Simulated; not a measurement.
Here is the system:

K₂O:
```yaml
crystal:
  lattice:
    - [0.00000, 3.19777, 3.19777]
    - [3.19777, 0.00000, 3.19777]
    - [3.19777, 3.19777, 0.00000]
  atoms:
    - { symbol: K, position: [0.25000, 0.25000, 0.25000] }
    - { symbol: K, position: [0.75000, 0.75000, 0.75000] }
    - { symbol: O, position: [0.00000, 0.00000, 0.00000] }
```

This is the HSE06-relaxed structure.

Task: All from HSE06 in a plane-wave PAW code, unless another level is named. Predict the band gap.

Result: 3.09 eV (indirect).

Task: Predict the smallest direct gap on the standard path.

Result: 3.59 eV.

Task: What about the conduction-band minimum?

Result: at Γ.

Task: And the valence-band maximum?

Result: at X.

Space group Fm-3m (anti-fluorite). The HSE06 relaxation kept the symmetry of its start. The hybrid was solved on a coarse mesh, the path and, where they were found, the r²SCAN edge points; its band edges are the extreme levels among these.

Potentials: the later of the program's two PAW sets.
